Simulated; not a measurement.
CaS:
```cif
data_CaS
_chemical_formula_sum 'Ca1 S1'
_space_group_name_H-M_alt 'P 1'
_space_group_IT_number 1
_cell_length_a 4.03901
_cell_length_b 4.03901
_cell_length_c 4.03901
_cell_angle_alpha 60.000
_cell_angle_beta 60.000
_cell_angle_gamma 60.000
loop_
_space_group_symop_operation_xyz
  'x, y, z'
loop_
_atom_site_label
_atom_site_type_symbol
_atom_site_fract_x
_atom_site_fract_y
_atom_site_fract_z
_atom_site_occupancy
Ca1 Ca 0.00000 0.00000 0.00000 1
S1 S 0.50000 0.50000 0.50000 1
```

Relaxed with PBE.

Q: Decompose the optical modes at the zone centre into irreducible representations, and say which are infrared and Raman allowed.

A: Point group m-3m: Γ_opt = T1u. Infrared: T1u. Raman: none.

Q: Assign frequencies (DFPT, the unnamed program at the PBE level (PAW); without the LO–TO term).

A: T1u 215 cm⁻¹.

Space group Fm-3m (rock salt). Symmetry was held in the PBE relaxation; phonons on a q-mesh show no instability.

Potentials: the later of the program's two PAW sets.
